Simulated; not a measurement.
Relaxed-ion elastic tensor of Ce (fcc (Cu type), Fm-3m) in GPa (Voigt order), the unnamed program at the PBE level (PAW); density 8.78 g/cm³, 26.49 Å³ per atom.

```
59.8  25.8  25.8   0.0   0.0   0.0
25.8  59.8  25.8   0.0   0.0   0.0
25.8  25.8  59.8   0.0   0.0   0.0
 0.0   0.0   0.0  49.9   0.0   0.0
 0.0   0.0   0.0   0.0  49.9   0.0
 0.0   0.0   0.0   0.0   0.0  49.9
```

Question: Is the crystal mechanically stable?

Answer: Yes: the smallest eigenvalue of C is 34.1 GPa.

Question: Work out the Voigt, Reuss and Hill averages.

Answer: K_V = 37.1, K_R = 37.1, K_H = 37.1; G_V = 36.7, G_R = 28.2, G_H = 32.4 GPa.

Question: Give Young's modulus, Poisson's ratio, Pugh's ratio and the universal anisotropy index.

Answer: E = 9KG/(3K + G) = 75.4 GPa; ν = 0.16; K/G = 1.14 (brittle by the Pugh limit of 1.75); A_U = 5G_V/G_R + K_V/K_R − 6 = 1.52.

Question: Estimate the sound speeds and the Debye temperature.

Answer: v_l = √((K + 4G/3)/ρ) = 3020 m/s, v_t = √(G/ρ) = 1920 m/s, mean 2110 m/s; Θ = (h/k)(3n/4πV)^(1/3) v_m = 211 K.

Question: Give the Zener ratio and Young's modulus along [100], [110] and [111].

Answer: A = 2C44/(C11 − C12) = 2.93; 1/E = S11 − 2(S11 − S12 − S44/2)Γ with Γ = 0, 1/4, 1/3 gives 44.3, 77.5, 103 GPa.

Question: Solve the Christoffel equation for the three sound speeds along [100], [110], [111].

Answer: Eigenvalues of C_ijkl n_j n_l equal ρv². In km/s, slowest first: [100] 2.38, 2.38, 2.61; [110] 1.39, 2.38, 3.25; [111] 1.78, 1.78, 3.43.

The PBE relaxation kept the symmetry of its start. The workflow began spin-polarised and lost its moments. The volume lies over 15 % below that of the usual fcc cell, which is γ-Ce with local 4f moments: this non-magnetic state stands for the collapsed α-Ce, and its constants aren't those of γ-Ce. The 4f shell is in the valence. No Hubbard U is applied. As this level gives no gap, shear constants depend on the k-mesh and smearing (Fermi–Dirac, 0.1 eV here). On the denser mesh and wider smearing of the elastic run this cell carries a stress of 0.4 GPa. Scalar-relativistic: spin–orbit coupling is off unless named, which matters more the heavier the elements.

Potentials: the later of the program's two PAW sets.
